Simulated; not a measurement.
## GeCl2 and its competing phases

Method: DFT PBE+D3(BJ), scalar-relativistic, plane waves, PAW. Settings: cutoff 420 eV, Γ-centred meshes spaced at most about 0.3 Å⁻¹ (2π included), Gaussian smearing. No spin polarisation.

Energies over the elements count from the elements' standard structures at the same level (Cl₂ as a molecule), with no fitted energy shifts.

Temperature and zero-point effects are left out.

The competitors are the elements and 2 reference phases of this chemical system (from databases or known types: Ge3Cl8, GeCl4), relaxed at the same level; other known phases may be missing.

The candidate was reached from: a relaxed cell, shaken at random and relaxed again.

Space group P-1 (No. 2). a = 4.348 Å, b = 6.124 Å, c = 6.637 Å, α = 78.74°, β = 78.09°, γ = 69.67°
```
atom  site  symmetry       x       y       z
  Ge    2i         1  0.7756  0.5044  0.2669
  Cl    2i         1  0.9662  0.7846  0.3487
  Cl    2i         1  0.6935  0.7303  0.9064
```

Question: Where does it stand against these competitors?

Answer: Stable against them. Its formation energy is -0.920 eV/atom. The lowest competing mixture at this composition is this:

```
phase      space group   source  share of atoms  ΔE_f (eV/atom)
   Ge                -  element          0.1667         -0.0004
GeCl4  P2_1/c (No. 14)      COD          0.8333          -1.043
```

The lowest database cell of Ge (-0.0004) lies slightly below the reference, hence the non-zero entry.

The mixture lies at -0.869 eV/atom, and the candidate lies 51 meV/atom below it. The candidate matches no cell in the subsets of the Crystallography Open Database and the Materials Project at hand. So it is stable against the phases compared, though an unlisted phase or errors of the functional could undo that. Checks: phonons real on a 2×1×1 q mesh, imaginary between its points (to 61i cm⁻¹, which can come from the interpolation).
